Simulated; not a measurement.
A run. Input:

Input:
```yaml
crystal:
  lattice:
    - [-2.0520917842, 2.0520917842, 2.0520917842]
    - [2.0520917842, -2.0520917842, 2.0520917842]
    - [2.0520917842, 2.0520917842, -2.0520917842]
  atoms:
    - { symbol: C, position: [0.0, 0.25, 0.5] }
    - { symbol: C, position: [0.25, 0.5, 0.0] }
    - { symbol: C, position: [0.5, 0.0, 0.25] }
    - { symbol: C, position: [0.25, 0.25, 0.25] }
kpoints:
  mp_grid: { grid: [14, 14, 14] }
  band_path:
    path:
      - [[0.0, 0.0, 0.0], [0.5, -0.5, 0.5], [0.0, 0.0, 0.5], [0.0, 0.0, 0.0], [0.25, 0.25, 0.25], [0.5, -0.5, 0.5]]  # Γ-H-N-Γ-P-H
      - [[0.25, 0.25, 0.25], [0.0, 0.0, 0.5]]  # P-N
    npoints: 18
basis: { xc_grid: 2 }
hamiltonian:
  xc: pbesol
  pseudopotentials: { paw: { folder: ./paw }, kind: paw }
scf:
  n_extra_bands: 8
  convergence: { dr2_threshold: 0.0000000001 }
  occupations: { method: gaussian, width: 0.05 }
checkpoint: { write: metal.run }
output:
  forces: true
  stress: true
  eigenvalues: true
  cutoff_correction: 700 eV
  dos:
    e_range: [-15.0, 12.0]
    de: 0.05
    nscf_kmesh: { grid: [21, 21, 21] }
    projected: { site_lists: { cell: [C] } }
```

Output (shortened):

```
Pseudopotential: C, paw, valence charge 4
Functional definition: PBEsol
Crystal: 4 atoms, lattice volume = 34.566 Å³
Basis set: ecut = 420 eV, 675 PW (Γ), exchange–correlation on 48×48×48 points (8 copies of the dense FFT grid, shifted against one another)
Bands: 16, of which v1, the nominal top of the filled ones, is band 8 counted from 1 (7 counted from 0)
Symmetry: 24 space group operations
Space group: I4132 (ITA 214), of the structure as read, at distance tolerance 3.3e-5 Å
k-points: 104 of 2744 (time reversal used)
SCF iter   1: F=—  HF=-983.264042 eV  |F-HF|=—  |Δ(HF+E_count)|=         —  Δρ=1.12e-1  dr2=3.83e0  ethr=3.10e-3  ⟨swp⟩=4.6  Hψ=7731  notcnv=0  defer=71
preconditioner: auto → Kerker (q_TF=auto, 2.400 Å⁻¹)
SCF iter   2: F=—  HF=-982.336513 eV  |F-HF|=—  |Δ(HF+E_count)|=   9.28e-1  Δρ=6.62e-2  dr2=1.60e0  ethr=3.10e-3  ⟨swp⟩=3.0  Hψ=3747  notcnv=0  defer=235
SCF iter   3: F=—  HF=-981.619736 eV  |F-HF|=—  |Δ(HF+E_count)|=   7.17e-1  Δρ=1.13e-2  dr2=4.52e-2  ethr=3.10e-3  ⟨swp⟩=2.7  Hψ=2959  notcnv=0  defer=234
SCF iter   4: F=—  HF=-981.625917 eV  |F-HF|=—  |Δ(HF+E_count)|=   6.18e-3  Δρ=2.03e-3  dr2=2.13e-3  ethr=2.83e-4  ⟨swp⟩=2.1  Hψ=2979  notcnv=0  defer=250
SCF iter   5: F=—  HF=-981.627147 eV  |F-HF|=—  |Δ(HF+E_count)|=   1.23e-3  Δρ=4.56e-4  dr2=3.88e-5  ethr=1.33e-5  ⟨swp⟩=2.3  Hψ=2496  notcnv=0  defer=250
SCF iter   6: F=—  HF=-981.627265 eV  |F-HF|=—  |Δ(HF+E_count)|=   1.18e-4  Δρ=3.84e-5  dr2=2.26e-7  ethr=2.42e-7  ⟨swp⟩=2.1  Hψ=2207  notcnv=0  defer=250
SCF iter   7: F=—  HF=-981.627266 eV  |F-HF|=—  |Δ(HF+E_count)|=   1.18e-6  Δρ=3.88e-6  dr2=4.50e-9  ethr=1.41e-9  ⟨swp⟩=2.0  Hψ=2305  notcnv=0  defer=250
SCF iter   8: F=-981.627266 eV  HF=-981.627266 eV  |F-HF|=7.44e-11  |Δ(HF+E_count)|=   3.33e-9  Δρ=3.97e-7  dr2=2.34e-11  ethr=1.00e-12  ⟨swp⟩=9.1  Hψ=9233  notcnv=0
SCF 1 converged in 8 iterations: F = -981.627266 eV  dr2 = 2.34e-11
NSCF: frozen V_eff on 110 k-points
NSCF: frozen V_eff on 286 k-points
SCF converged after 8 iterations
Free energy (F): -981.627266 eV
Harris-Foulkes:  -981.627266 eV  (|F-HF|=7.44e-11)
Internal energy: -981.623592 eV  (E = F + TS)
E sigma→0 (E₀):  -981.625429 eV
Entropy (-TS):   -0.003674 eV (-0.918 meV/atom)
Estimated correction to a cutoff of 700 eV: -0.008052 eV
Fermi energy:    6.905599 eV
--- Per-component energies (eV) ---
  E_band       = -23.067636
  E_kinetic    = 348.273523
  E_local      = -491.947745  (includes V_loc(G=0)·N_el)
  E_nonlocal   = 94.665412
  E_hartree    = 142.231953
  E_xc         = -184.272681
  E_vxc        = -227.726837  (∫ρ·V_xc dr)
  E_paw        = -383.969087  (= ΣΔE_a)
  E_vpaw       = -30.795930  (= ΣTr[D̂ρ^β])
  E_aug_tail   = 0.000067  (compensation charges beyond the density's cutoff)
  E_ewald      = -506.689436
  E_core_change = 0.084402  (= ΣΔE_core)
  E_smearing   = -0.003674  (= −TS)
  E_closure    =  0.000000  (closes the sum)
  Σ components = -981.627266   (vs F -981.627266, Δ=0.00e0)
  [band-id]    e_kinetic+e_local+e_nonlocal+2·e_hartree+e_vxc+e_vpaw+e_augmentation_tail = -23.067605   (vs E_band -23.067636, Δ=3.17e-5)
--- Forces (eV/Å), atoms counted from 1 ---
  atom   1  C      0.00000000     0.00000000     0.00000000
  atom   2  C      0.00000000     0.00000000     0.00000000
  atom   3  C      0.00000000     0.00000000     0.00000000
  atom   4  C      0.00000000     0.00000000     0.00000000
  max |Σ_I F_I| component: 1.25e-16 eV/Å
--- Stress (GPa, compression-positive) ---
        0.018261       0.000000       0.000000
        0.000000       0.018261       0.000000
        0.000000       0.000000       0.018261
  P = ⅓ Tr σ = 0.0183 GPa (0.183 kbar)
--- Band table (eV; the first three rows and the last of 104) ---
  k-point 0: bands = ["-11.9588", "-2.8012", "-2.8012", "-2.8012", "-0.2038", "-0.2038", "4.4670", "4.4670", "4.4670", "13.0376", "13.4871", "16.1447", "16.1447", "16.1447", "24.6973", "24.6973"]
  k-point 1: bands = ["-11.9034", "-3.6024", "-2.8726", "-2.1489", "-0.2262", "-0.1330", "4.4592", "4.5453", "4.6177", "12.8922", "13.6662", "15.3364", "16.3247", "17.1598", "23.7646", "23.8567"]
  k-point 2: bands = ["-11.7386", "-4.4784", "-3.0593", "-1.7099", "-0.2923", "0.0550", "4.4750", "4.7834", "5.0322", "12.4969", "14.0955", "14.8423", "16.8245", "18.3091", "22.3974", "22.6376"]
  k-point 103: bands = ["-7.7670", "-7.7670", "-7.7670", "-0.8236", "-0.8236", "-0.8236", "7.7248", "8.4406", "8.4406", "8.4406", "16.2984", "17.5855", "17.5855", "17.5855", "21.6055", "21.6055"]
```

Cost: around 13 core-seconds (rough) on shared cores.

Space group I4_132. The start of the workflow was typed in or built on a structure type; neither database checked (COD, Materials Project) lists it. It is not the phase usual at ambient conditions (space group No. 194, 227). The cell was relaxed with PBEsol under the symmetry of its start. At this level the phase is mechanically unstable.

Potentials: the earlier of the program's two PAW sets. The files were generated under PBE; for other functionals the program regenerates the frozen cores, and for LDA and PBEsol the local potential too.

The program is a plane-wave DFT code.
